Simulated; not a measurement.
# How far is this SnTe5 from the hull?

Theory: DFT PBE, scalar-relativistic, plane waves, PAW. Settings: cutoff 420 eV, Γ-centred meshes spaced at most about 0.3 Å⁻¹, and about 0.25 Å⁻¹ or finer for metals (2π included), Gaussian smearing. No spin polarisation.

Formation energies are uncorrected and refer to the elements' standard structures at the same level. The references include grey tin.

Temperature and zero-point effects are left out. These runs have no spin–orbit coupling, which can matter for Te. The reference form of Te is held partly by dispersion forces, which this level lacks.

The competitors are the elements and 2 reference phases of this chemical system (from databases or known types: SnTe, SnTe3), relaxed at the same level; other known phases may be missing.

The candidate was reached from: Mg5Zn type (R32).

```xyz
6
Lattice="3.6225 2.0914 4.2813 -3.6225 2.0914 4.2813 0.0000 -4.1829 4.2813" Properties=species:S:1:pos:R:3 pbc="T T T"
Sn    0.0000    0.0000    6.4219
Te    1.2570   -2.0058    4.2813
Te    0.0000    0.0000   10.6108
Te   -2.3655   -0.0857    4.2813
Te    1.1086    2.0914    4.2813
Te    0.0000    0.0000    2.2330
```

The lowest competing mixture at this composition:

```csv
phase,space group,source,share of atoms,ΔE_f (eV/atom)
Te,-,element,0.6667,0.000
SnTe,Fm-3m (No. 225),Materials Project,0.3333,-0.288
```

Question: What are the hull's energy here, the candidate's formation energy and its margin?

Answer: The hull lies at -0.096 eV/atom, the weighted sum of the last column. The candidate has 0.086 eV/atom, which is 182 meV/atom above it. The candidate matches no cell in the subsets of the Crystallography Open Database and the Materials Project at hand. It is metastable at best. Whether it is a true minimum wasn't tested by phonons.
